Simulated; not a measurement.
WS$_{2}$:
```
WS2
1.0
    3.12713     0.00000     0.00000
   -1.56356     2.70817     0.00000
    0.00000     0.00000    12.15764
W S
2 4
Direct
  0.33333   0.66667   0.25000
  0.66667   0.33333   0.75000
  0.33333   0.66667   0.62152
  0.66667   0.33333   0.37848
  0.66667   0.33333   0.12152
  0.33333   0.66667   0.87848
```

x, y and z are the axes in which the lattice vectors are written.

**Question.** Give the high-frequency dielectric tensor and the Born effective charge tensors of the independent atoms from DFPT, plane-wave PAW LDA.

**Answer.** 
ε∞:
```
14.1  0.00  0.00
0.00  14.1  0.00
0.00  0.00  6.78
```
Z* of atom 1 (W), rows: field, columns: displacement, in e:
```
-0.71   0.00   0.00
 0.00  -0.71   0.00
 0.00   0.00  -0.60
```
Z* of atom 3 (S), rows: field, columns: displacement, in e:
```
0.36  0.00  0.00
0.00  0.36  0.00
0.00  0.00  0.30
```

Space group P6_3/mmc. Symmetry was held in the LDA relaxation. The run is not spin-polarised. A crystal of weakly bound layers computed without a dispersion correction: the cell and the soft elastic constants depend strongly on that. Spin–orbit coupling is left out wherever it is not named.

Potentials: the earlier of the program's two PAW sets. The files were generated under PBE; for other functionals the program regenerates the frozen cores, and for LDA and PBEsol the local potential too.
